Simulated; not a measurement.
**Question.** Monolayer ZrGeN4Si (Janus MA2Z4-type with Zr octahedrally coordinated by N, P3m1 in the vacuum cell, 7 atoms) is relaxed with PBE (plane waves, PAW). What in-plane lattice and thickness result?

**Answer.** a = 3.116 Å; 7.11 Å between the outermost nuclei.

Band gap: 1.16 eV (indirect). Valence-band maximum: at Γ. Conduction-band minimum: at M. Ionisation potential (Kohn–Sham): 6.40 from the upper, 6.44 eV from the lower vacuum level. Electron affinity (Kohn–Sham): 5.23 from the upper, 5.28 eV from the lower vacuum level. Electron effective mass, in the valley at M: 0.23 across the Γ–M line, 1.4 along it (mₑ). Hole effective mass, in the valley at Γ: band 1: 1.0 mₑ; band 2: 0.32 mₑ. Step of the vacuum level across the layer: 0.05 eV.

The layer was typed in or built on a layer type; whether it exists free-standing was not checked. The PBE relaxation kept the symmetry of its start; whether a distortion lowers the energy is not shown. The run is not spin-polarised. Spin–orbit coupling is left out wherever it is not named.

Potentials: the later of the program's two PAW sets.
